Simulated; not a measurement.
Mo$_{2}$N (anti-anatase)

```xyz
6
Lattice="-2.1276 2.1276 3.9624 2.1276 -2.1276 3.9624 2.1276 2.1276 -3.9624" Properties=species:S:1:pos:R:3 pbc="T T T"
Mo     0.0000     2.1276     3.8545
Mo     0.0000     0.0000     1.8733
Mo     0.0000     0.0000     6.0514
Mo     0.0000     2.1276     0.1079
N      2.1276     0.0000     1.9812
N      0.0000     0.0000     3.9624
```

The slice is a (001) plane (indices of the conventional cell) through the point (0.250, 0.750, 0.500) (fractional), spanned by u = [101] and v = [011] in vectors of this cell: u (4.26 Å) and v (4.26 Å, at 90° to u). It covers one period; positions are fractions (u, v).

Computed with r2SCAN (plane waves to 500 eV, PAW, scalar-relativistic). k mesh 15×15×15. These are valence fields of a PAW run, semicore shells included where kept as valence: close to a nucleus they are smooth pseudo fields. Mo2N is run without spin polarisation. Mo2N was relaxed with its symmetry unable to fall.

**Question.** Sketch the electrostatic potential energy of an electron, from the cell's mean on this plane as a map.

**Answer.** 
```
v \ u  0.00  0.12  0.25  0.38  0.50  0.62  0.75  0.88
-----  ----  ----  ----  ----  ----  ----  ----  ----
0.88      x     x  <8.0     x     x     x  <8.0     x
0.75   <8.0  <8.0  11.9   8.9  <8.0   8.9  11.9  <8.0
0.62      x     x   8.9  15.1  15.5  15.1   8.9     x
0.50      x     x  <8.0  15.5  16.6  15.5  <8.0     x
0.38      x     x   8.9  15.1  15.5  15.1   8.9     x
0.25   <8.0  <8.0  11.9   8.9  <8.0   8.9  11.9  <8.0
0.12      x     x  <8.0     x     x     x  <8.0     x
0.00      x     x  <8.0     x     x     x  <8.0     x
```

Values: electrostatic potential energy of an electron, from the cell's mean, in eV. Points within 0.9 Å of a nucleus are blanked (x), as the pseudised field means little there. Values under 8 eV are set to 8. The zero, the cell's mean, hangs on the PAW cores.
